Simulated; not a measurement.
**Cost of a DFT run on Cs2VAgS4**

```yaml
crystal:
  lattice:
    - [0.0, 7.199984, 12.421766]
    - [2.937964, 0.0, 12.421766]
    - [2.937964, 7.199984, 0.0]
  atoms:
    - { symbol: Cs, position: [0.678096, 0.678096, 0.321904] }
    - { symbol: Cs, position: [0.321904, 0.321904, 0.678096] }
    - { symbol: Cs, position: [0.928096, 0.928096, 0.571904] }
    - { symbol: Cs, position: [0.571904, 0.571904, 0.928096] }
    - { symbol: V, position: [0.75, 0.75, 0.75] }
    - { symbol: V, position: [0.5, 0.5, 0.5] }
    - { symbol: Ag, position: [0.0, 0.0, 0.0] }
    - { symbol: Ag, position: [0.25, 0.25, 0.25] }
    - { symbol: S, position: [0.404755, 0.991631, 0.913958] }
    - { symbol: S, position: [0.689656, 0.913958, 0.991631] }
    - { symbol: S, position: [0.913958, 0.689656, 0.404755] }
    - { symbol: S, position: [0.991631, 0.404755, 0.689656] }
    - { symbol: S, position: [0.258369, 0.845245, 0.560344] }
    - { symbol: S, position: [0.560344, 0.336042, 0.258369] }
    - { symbol: S, position: [0.336042, 0.560344, 0.845245] }
    - { symbol: S, position: [0.845245, 0.258369, 0.336042] }
kpoints:
  mp_grid: { grid: [5, 5, 5] }
scf:
  occupations: { method: fermi_dirac, width: 0.02 }
hamiltonian:
  xc: r2scan
  pseudopotentials: { kind: paw }
output:
  forces: true
  stress: true
  populations: true
  efg:
    quadrupole_moments_barn: { Cs: -0.00343, V: -0.052, S: -0.0694 }
    contact_densities: true
```

```sh
dft run input.yaml --threads 1 --pin off --max-ram 3072MiB --backend cpu --events-out ev --progress --plain --runs-dir out
```

It runs on 1 thread of Arm Neoverse N1 (aarch64; 36 cores open to the job, memory cap 3.0 GiB, no GPU), a shared host with a load of 0.9 a core.

Problem. Estimate the wall time and the peak memory.

Solution. About 9.4 min of wall time (9.4 min of CPU time) and 2.3 GiB. The run holds 148 valence electrons in 90 bands, about 13381 plane waves a k-point and 27 irreducible k-points, and took 11 SCF iterations. Times on a shared host vary by tens of per cent.
